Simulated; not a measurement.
TiAl:
```xyz
2
Lattice="2.8121 0.0000 0.0000 -1.4060 2.4353 0.0000 0.0000 0.0000 4.5907" Properties=species:S:1:pos:R:3 pbc="T T T"
Ti     0.0000     0.0000     0.0000
Al     0.0000     1.6235     2.2953
```

Relaxed with LDA.

Q: List the phonon frequencies at the special points (DFPT on a 5×5×3 q-mesh, Fourier-interpolated; plane-wave PAW LDA).

A: In cm⁻¹; no LO–TO term at Γ, as the run had none.

```csv
q,frequencies
Γ,0 0 0 184 184 345
M,118 152 207 236 306 307
K,160 182 258 264 285 291
A,130 130 144 144 221 280
L,129 180 198 218 304 318
H,141 156 178 297 312 318
```

Space group P-6m2. The workflow started from a Materials Project entry (that database holds measured and hypothetical structures alike); the Crystallography Open Database copy checked does not list it. With Ti and Al taken as one species the cell has the higher symmetry P6_3/mmc, so it may be an ordered model of a mixed-site phase. It is not the phase usual at ambient conditions (space group No. 123). Symmetry was held in the LDA relaxation; whether a distortion lowers the energy is not shown. The run is not spin-polarised. As this level gives no gap, phonon frequencies hold no LO–TO term and depend on the k-mesh and smearing (Fermi–Dirac, 0.1 eV here).

Potentials: the earlier of the program's two PAW sets. The files were generated under PBE; for other functionals the program regenerates the frozen cores, and for LDA and PBEsol the local potential too.
